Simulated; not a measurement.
SnS2:
```
SnS2
1.0
    1.80883     1.04433     6.81486
   -1.80883     1.04433     6.81486
    0.00000    -2.08866     6.81486
Sn S
1 2
Direct
  0.00002   0.00002   0.00002
  0.25431   0.25431   0.25431
  0.41237   0.41237   0.41237
```

Relaxed with PBE. Special points in fractions of this cell's reciprocal vectors: Γ (0.000, 0.000, 0.000); T (0.500, 0.500, 0.500); H2 (0.818, 0.182, 0.500); H0 (0.500, -0.182, 0.182); L (0.500, 0.000, 0.000); S0 (0.341, -0.341, 0.000); S2 (0.659, 0.000, 0.341); F (0.500, 0.000, 0.500).

Q: List the band energies nearest the valence-band maximum at these points for plane-wave PAW PBE.

A: In eV from the valence-band maximum; about four levels below and three above (degenerate sets whole), none deeper than 8.9 eV; points with the same levels are listed once.

```tsv
k	below	above
Γ	-0.77 -0.77 -0.04 -0.04	0.77 4.79 5.03 5.03
T	-0.80 -0.80 0.00 0.00	1.44 4.49 5.01 5.01
H2	-3.54 -3.13 -2.12 -0.23	1.60 2.95 6.60
L	-3.66 -2.21 -0.69 -0.22	0.73 2.70 4.85
S0	-3.54 -3.14 -2.15 -0.21	1.61 2.95 6.54
F	-3.54 -2.26 -0.59 -0.51	0.91 2.91 4.77
```

Space group R3m. The cell is a constructed one: a structure type filled with these elements; neither database checked (COD, Materials Project) lists it. It is not the phase usual at ambient conditions (space group No. 164). The PBE relaxation kept the symmetry of its start; whether a distortion lowers the energy is not shown. A crystal of weakly bound layers computed without a dispersion correction: the cell and the soft elastic constants depend strongly on that. Scalar-relativistic: spin–orbit coupling is off unless named, which matters more the heavier the elements.

Potentials: the later of the program's two PAW sets.
